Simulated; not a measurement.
# How far is this TeAs3F from the hull?

Level of theory: DFT PBE, scalar-relativistic, plane waves, PAW. Settings: cutoff 420 eV, Γ-centred meshes spaced at most about 0.3 Å⁻¹, and about 0.25 Å⁻¹ or finer for metals (2π included), Gaussian smearing. No spin polarisation.

Energies over the elements count from the elements' standard structures at the same level (F₂ as a molecule), with no fitted energy shifts.

Temperature and zero-point effects are left out. Weakly bound directions are ill-defined at this level, which has no dispersion term (TeAs3F P-6m2, AsF3 Pna2_1, Te3As2 C2/m). These runs have no spin–orbit coupling, which can matter for Te. The reference forms of As and Te are held partly by dispersion forces, which this level lacks.

The competitors are the elements and 7 reference phases of this chemical system (from databases or known types: AsF3, AsF5, Te3As2, TeAs, TeAs2, TeF4, TeF6), relaxed at the same level; some compounds that the Crystallography Open Database lists (TeAsF5) aren't among them, so the margin is a lower bound.

The candidate was reached from: random cell.

```
Te As F
1.0
     5.86682    0.00000    0.00000
    -2.93341    5.08082    0.00000
     0.00000    0.00000    4.86351
Te As F
1 3 1
Direct
  0.00000 0.00000 0.50000
  0.85612 0.14388 0.00000
  0.85612 0.71225 0.00000
  0.28775 0.14388 0.00000
  0.66667 0.33333 0.50000
```

Question: Is it stable, and against what?

Answer: Not stable. Its formation energy is -0.068 eV/atom. The lowest competing mixture at this composition is this:

| phase | space group | source | share of atoms | ΔE_f (eV/atom) |
| --- | --- | --- | --- | --- |
| As | - | element | 0.4000 | -0.0010 |
| AsF3 | Pna2_1 (No. 33) | Materials Project | 0.2667 | -2.154 |
| Te3As2 | C2/m (No. 12) | COD | 0.3333 | -0.016 |

The lowest database cell of As (-0.0010) lies slightly below the reference, hence the non-zero entry.

The mixture lies at -0.580 eV/atom, and the candidate lies at least 0.51 eV/atom above it. The candidate matches no cell in the subsets of the Crystallography Open Database and the Materials Project at hand. The margin is far too high for a likely synthesis. It holds As–As units of three or more atoms (shortest 2.53 Å).
